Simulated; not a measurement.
Input file of a DFT run on PaRe with the program:

```yaml
crystal:
  lattice:
    - [3.4523433392, 0.0, 0.0]
    - [0.0, 3.4523433392, 0.0]
    - [0.0, 0.0, 3.4523433392]
  atoms:
    - { symbol: Pa, position: [0.0, 0.0, 0.0], spin: 2.0 }
    - { symbol: Re, position: [0.5, 0.5, 0.5] }
basis:
  ecutwfc: 500
  ecutrho_ratio: 4
kpoints:
  mp_grid: { grid: [10, 10, 10] }
hamiltonian:
  xc: r2scan
scf:
  occupations: { method: gaussian, width: 0.05 }
output:
  forces: true
  stress: true
  eigenvalues: true
  populations: true
magnetization:
  spin_polarized: true
```

The structure was built from a prototype; whether the compound forms in it isn't claimed.

Question: Predict the main results.

Answer: Pressure 0.1 GPa, gap on the mesh zero (metallic), no spin moment left (r²SCAN, scalar-relativistic).

What the program printed, in part:

```
band count auto-derived: 24 (N_el = 28.0; filled up to band 14; 19 by the electrons, moments and atoms)
Pseudopotentials: kind: paw
Pseudopotential: Pa, paw, valence charge 13, recommended cutoff 500 eV (meta_gga), Pa.paw
Pseudopotential: Re, paw, valence charge 15, recommended cutoff 500 eV (meta_gga), Re.paw
Crystal: 2 atoms, lattice volume = 41.147 Å³
Basis set: ecut = 500 eV, 1021 PW (Γ), exchange–correlation on 108×108×108 points (64 copies of the dense FFT grid, shifted against one another)
Bands: 24, of which v1, the nominal top of the filled ones, is band 14 counted from 1 (13 counted from 0)
Symmetry: 48 space group operations
Space group: Pm-3m (ITA 221), of the structure as read, at distance tolerance 3.5e-5 Å
Magnetic group: BNS 221.92 (UNI 1594), of the structure as read, at distance tolerance 3.5e-5 Å
k-points: 56 of 1000
Initial density: superposition of atomic densities (chi_scale 0.1, normalization cell)
Starting moments: Σ|m| = 2 μB on 1 of 2 sites
Initial wavefunctions: pseudopotential atomic-orbital guess
Functional: x = r2scan, c = r2scan; τ floored in thin density (d = 2e-4 eV/Å³)
```

```
SCF iter   1: F=—  HF=-24538.452034 eV  |F-HF|=—  |Δ(HF+E_count)|=         —  Δρ=6.79e-2 (↑6.79e-2 ↓3.00e-2)  dr2=2.02e0  dr2_τ=4.68e-2  dr2_m=6.83e-1  M=0.396 μB ∫|m|=0.632 μB  β_m=0.37  ethr=3.10e-3  ⟨swp⟩=5.0  Hψ=10446  notcnv=0  defer=4
Mixer restart at iter 1: flushing history
SCF iter   2: F=—  HF=-24538.412334 eV  |F-HF|=—  |Δ(HF+E_count)|=   3.97e-2  Δρ=4.81e-2 (↑4.81e-2 ↓2.10e-2)  dr2=1.06e0  dr2_τ=6.44e-3  dr2_m=3.16e-1  M=0.289 μB ∫|m|=0.526 μB  β_m=0.43  ethr=3.10e-3  ⟨swp⟩=2.0  Hψ=4390  notcnv=0  defer=295  κ⁻¹=1.0e0(r=1)
SCF iter   3: F=—  HF=-24538.231329 eV  |F-HF|=—  |Δ(HF+E_count)|=   1.81e-1  Δρ=7.62e-3 (↑7.62e-3 ↓7.29e-3)  dr2=6.13e-2  dr2_τ=1.03e-3  dr2_m=2.51e-3  M=0.132 μB ∫|m|=0.325 μB  β_m=1.00  ethr=3.10e-3  ⟨swp⟩=2.9  Hψ=4872  notcnv=0  defer=295  κ⁻¹=4.6e-2(r=2)
SCF iter   4: F=—  HF=-24538.224093 eV  |F-HF|=—  |Δ(HF+E_count)|=   7.24e-3  Δρ=3.68e-3 (↑3.68e-3 ↓3.14e-3)  dr2=1.04e-2  dr2_τ=8.30e-4  dr2_m=4.62e-4  M=0.099 μB ∫|m|=0.230 μB  β_m=0.30  ethr=2.19e-4  ⟨swp⟩=3.1  Hψ=5252  notcnv=0  defer=287  κ⁻¹=2.1e-2(r=3)
SCF iter   5: F=—  HF=-24538.224353 eV  |F-HF|=—  |Δ(HF+E_count)|=   2.60e-4  Δρ=2.47e-3 (↑2.47e-3 ↓2.30e-3)  dr2=3.67e-3  dr2_τ=6.68e-5  dr2_m=5.52e-4  M=0.085 μB ∫|m|=0.201 μB  β_m=1.00  ethr=3.72e-5  ⟨swp⟩=2.4  Hψ=4380  notcnv=0  defer=288  κ⁻¹=1.7e-3(r=4)
SCF iter   6: F=—  HF=-24538.236508 eV  |F-HF|=—  |Δ(HF+E_count)|=   1.22e-2  Δρ=1.35e-3 (↑1.35e-3 ↓1.35e-3)  dr2=1.30e-3  dr2_τ=2.70e-5  dr2_m=1.16e-4  M=0.079 μB ∫|m|=0.153 μB  β_m=0.98  ethr=1.31e-5  ⟨swp⟩=2.0  Hψ=4627  notcnv=0  defer=289  κ⁻¹=2.1e-4(r=5)
SCF iter   7: F=—  HF=-24538.246987 eV  |F-HF|=—  |Δ(HF+E_count)|=   1.05e-2  Δρ=9.66e-4 (↑6.49e-4 ↓9.66e-4)  dr2=5.72e-4  dr2_τ=8.73e-6  dr2_m=7.08e-5  M=0.057 μB ∫|m|=0.095 μB  β_m=1.00  ethr=4.63e-6  ⟨swp⟩=2.0  Hψ=4982  notcnv=0  defer=289  κ⁻¹=3.9e-5(r=6)
SCF iter   8: F=—  HF=-24538.254617 eV  |F-HF|=—  |Δ(HF+E_count)|=   7.63e-3  Δρ=4.30e-4 (↑2.94e-4 ↓4.30e-4)  dr2=1.27e-4  dr2_τ=2.75e-6  dr2_m=6.20e-6  M=0.015 μB ∫|m|=0.023 μB  β_m=0.84  ethr=2.04e-6  ⟨swp⟩=2.0  Hψ=4964  notcnv=0  defer=289  κ⁻¹=6.5e-6(r=7)
SCF iter   9: F=—  HF=-24538.256649 eV  |F-HF|=—  |Δ(HF+E_count)|=   2.03e-3  Δρ=1.63e-4 (↑1.63e-4 ↓1.32e-4)  dr2=1.39e-5  dr2_τ=3.37e-7  dr2_m=2.26e-6  M=-0.007 μB ∫|m|=0.010 μB  β_m=1.00  ethr=4.55e-7  ⟨swp⟩=2.1  Hψ=4713  notcnv=0  defer=276  κ⁻¹=1.4e-6(r=8)
...
SCF iter  13: F=—  HF=-24538.257341 eV  |F-HF|=—  |Δ(HF+E_count)|=   4.03e-6  Δρ=2.00e-5 (↑1.12e-5 ↓2.00e-5)  dr2=7.85e-8  dr2_τ=4.00e-9  dr2_m=7.30e-8  M=-0.002 μB ∫|m|=0.004 μB  β_m=1.00  ethr=5.70e-10  ⟨swp⟩=3.1  Hψ=5275  notcnv=0  defer=278  κ⁻¹=3.8e-6(r=8)
SCF iter  14: F=—  HF=-24538.257344 eV  |F-HF|=—  |Δ(HF+E_count)|=   2.59e-6  Δρ=5.53e-6 (↑4.20e-6 ↓5.53e-6)  dr2=5.36e-9  dr2_τ=3.10e-10  dr2_m=5.26e-9  M=-0.001 μB ∫|m|=0.001 μB  β_m=1.00  ethr=2.80e-10  ⟨swp⟩=2.6  Hψ=4664  notcnv=0  defer=278  κ⁻¹=1.1e-5(r=8)
SCF iter  15: F=—  HF=-24538.257344 eV  |F-HF|=—  |Δ(HF+E_count)|=   4.69e-7  Δρ=1.78e-6 (↑1.78e-6 ↓1.59e-6)  dr2=1.22e-9  dr2_τ=3.77e-11  dr2_m=2.55e-10  M= 0.000 μB ∫|m|=0.000 μB  β_m=1.00  ethr=1.91e-11  ⟨swp⟩=3.2  Hψ=5528  notcnv=0  defer=278  κ⁻¹=1.9e-6(r=8)
SCF iter  16: F=-24538.257344 eV  HF=-24538.257344 eV  |F-HF|=5.83e-8  |Δ(HF+E_count)|=   1.21e-7  Δρ=5.21e-6 (↑5.21e-6 ↓4.81e-6)  dr2=7.29e-8  dr2_τ=6.08e-10  dr2_m=2.38e-11  M=0.000 μB ∫|m|=0.000 μB  ethr=4.34e-12  ⟨swp⟩=6.9  Hψ=11765  notcnv=0
```

```
SCF 1 converged in 16 iterations: F = -24538.257344 eV  dr2 = 7.29e-8
SCF converged after 16 iterations
Magnetization: 0.0001 μB (14.0000 up, 14.0000 down)
Absolute magnetization: 0.0001 μB (∫|ρ↑−ρ↓|, with the PAW one-centre terms)
Per-site moments (μB) at R_I (Å): [(0.00004, 1.23330), (-0.00002, 1.23330)]
Free energy (F): -24538.257344 eV
E sigma→0 (E₀):  -24538.255652 eV
Entropy (-TS):   -0.003385 eV (-1.692 meV/atom)
Fermi energy:    20.801165 eV
--- Per-component energies (eV) ---
  E_band       = -66.237680
  E_kinetic    = 791.559770
  E_local      = -1259.190685  (includes V_loc(G=0)·N_el)
  E_nonlocal   = 237.546634
  E_hartree    = 455.758169
  E_xc         = -607.521032
  E_vxc        = -536.683666  (∫ρ·V_xc dr)
  E_paw        = -21172.528074  (= ΣΔE_a)
  E_vpaw       = -239.355860  (= ΣTr[D̂ρ^β])
  E_aug_tail   = -0.000035  (compensation charges beyond the density's cutoff)
  E_vtau       = 28.371098  (kinetic-family band-sum trace: ∫τ·v_τ [+ j·A + Jᵃ·Aᵃ] dr)
  E_ewald      = -2983.604782
  E_core_change = -0.273925  (= ΣΔE_core)
  E_smearing   = -0.003385  (= −TS)
--- Forces (eV/Å), atoms counted from 1 ---
  atom   1  Pa     0.00000000     0.00000000     0.00000000
  atom   2  Re     0.00000000     0.00000000     0.00000000
--- Stress (GPa, compression-positive) ---
        0.063297       0.000000       0.000000
        0.000000       0.063297       0.000000
        0.000000       0.000000       0.063297
  P = ⅓ Tr σ = 0.0633 GPa (0.633 kbar)
--- Löwdin populations: 2 sites ---
  site symbol       q [e]    m [muB]
     0     Pa     13.4502     0.0001
     1     Re     14.4865     0.0000
```

These numbers lack spin–orbit coupling. The run wasn't fully tested for a lower electronic state.

Time and hardware: of two timed runs behind this (inputs of 2 atoms), the shorter needed 29 s of wall time and the longer 42 s, on 2 threads (processor not recorded). Of these: r2SCAN single point, 29 s. The program was a development build.
